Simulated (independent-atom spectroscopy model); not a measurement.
X-ray reflectivity of Ag / MgO

Model calculation of the specular X-ray reflectivity by Parratt recursion with Névot-Croce roughness and Henke factors; no beam divergence or background; θ is the grazing angle of incidence, not 2θ. Photon energy 8047.8 eV; layers from the top.

| layer | density (g/cm³) | thickness (nm) | roughness of its top (nm) |
| --- | --- | --- | --- |
| Ag | 9.38 | 21.5 | 0.42 |
| MgO | 3.58 | substrate | 0.9 |

```tsv
θ (°)	log₁₀ R
0.1	-0.02
0.15	-0.03
0.2	-0.04
0.25	-0.06
0.3	-0.08
0.35	-0.12
0.4	-0.24
0.45	-0.82
0.5	-0.97
0.55	-1.35
0.6	-1.85
0.65	-1.59
0.7	-1.92
0.75	-2.47
0.8	-2.16
0.85	-2.23
0.9	-2.73
0.95	-2.79
1	-2.60
1.05	-2.80
1.1	-3.21
1.15	-3.12
1.2	-3.04
1.25	-3.26
1.3	-3.55
1.35	-3.47
1.4	-3.44
1.45	-3.64
1.5	-3.85
1.55	-3.80
1.6	-3.81
1.65	-3.98
1.7	-4.13
1.75	-4.12
1.8	-4.16
1.85	-4.29
1.9	-4.41
1.95	-4.44
2	-4.48
2.05	-4.60
2.1	-4.70
2.15	-4.74
2.2	-4.80
2.25	-4.89
2.3	-4.98
2.35	-5.04
2.4	-5.10
2.45	-5.19
2.5	-5.27
2.55	-5.34
2.6	-5.40
2.65	-5.48
2.7	-5.56
2.75	-5.63
2.8	-5.70
2.85	-5.78
2.9	-5.86
2.95	-5.93
3	-6.01
3.05	-6.08
```

The reflectivity stays below one half from 0.45° on. Away from its ends the grid shows 6 minima deeper than 0.02 in log₁₀ R, and log₁₀ R is -6.1 at 3.05°.
